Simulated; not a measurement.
**Computed properties of BaTiO3**

BaTiO3:
```
BaTiO3
1.0
    2.78810     1.60971     2.28050
   -2.78810     1.60971     2.28050
    0.00000    -3.21942     2.28050
Ba Ti O
1 1 3
Direct
  0.99893   0.99893   0.99893
  0.50753   0.50753   0.50753
  0.48958   0.98546   0.48958
  0.48958   0.48958   0.98546
  0.98546   0.48958   0.48958
```

Space group R3m (No. 160); conventional cell a = 5.5762 Å, b = 5.5762 Å, c = 6.8415 Å, α = 90.00°, β = 90.00°, γ = 120.00°.

Method: DFT-LDA with PAW potentials. Structure relaxed to zero pressure with the same functional. Other levels are named where they apply.

### Cell and energy

| Quantity | Result |
|---|---|
| Volume per atom | 12.28 Å³ |
| Density | 6.31 g/cm³ |
| Formation energy from the elements (no fitted shifts) | -3.33 eV/atom |

### Electronic structure

| Quantity | Value |
|---|---|
| Band gap | 2.15 eV (indirect) |
| Valence-band maximum | at T |
| Conduction-band minimum | at Γ |
| Smallest direct gap on the standard path | 2.34 eV |
| Electron effective mass, band 1 of 2 at the edge | 1.7 along x, 0.66 along z (mₑ) |
| Electron effective mass, band 2 of 2 at the edge | 0.54 along x, 0.66 along z (mₑ) |
| Hole effective mass | 1.2, 1.2, 2.2 mₑ (principal values) |

### Mechanics

| Item | Result |
|---|---|
| Bulk modulus (Birch–Murnaghan fit) | 150 GPa |
| Pressure derivative B′ | 8.1 |
| Elastic constants (relaxed ions, GPa) | C11 = 299, C12 = 95.2, C13 = 59.2, C14 = -43.0, C33 = 292, C44 = 53.5 |
| Mechanical stability | stable (all eigenvalues of C positive) |
| Hill bulk and shear moduli | 146 and 69.9 GPa |
| Young's modulus | 181 GPa |
| Poisson's ratio | 0.29 |
| Debye temperature from the elastic constants | 480 K |
| Piezoelectric stress constants (proper, relaxed ions, C/m²) | e15 = e24 = 7.21, e16 = e21 = 3.94, e22 = -3.94, e31 = e32 = 3.59, e33 = 5.05 |

### Dielectric response

| Item | Value |
|---|---|
| Electronic dielectric constant ε∞ (DFPT) | 6.36 (xx = yy), 6.05 (zz) |
| Static dielectric constant ε0 (ions relaxed, cell fixed) | 108 (xx = yy), 54.1 (zz) |
| Born charges (a third of the trace) | Ba +2.80, Ti +6.66, O -3.15 e |
| Largest static χ(2) component | 42 pm/V |

### Phonons

| Property | Value |
|---|---|
| Highest zone-centre frequency (without LO–TO term) | 511 cm⁻¹ |
| Zone-centre stability | no imaginary mode at Γ |

This is a known low-temperature phase of the composition, computed here at zero pressure and temperature. The LDA relaxation kept the symmetry of its start. No spin polarisation was allowed. Signs of piezoelectric constants follow the polarity of the cell as given. The references are the lowest solids computed at this level, not always the standard phases (solids in place of the gases). Scalar-relativistic: spin–orbit coupling is off unless named, which matters more the heavier the elements.

Potentials: the earlier of the program's two PAW sets. The files were generated under PBE; for other functionals the program regenerates the frozen cores, and for LDA and PBEsol the local potential too.
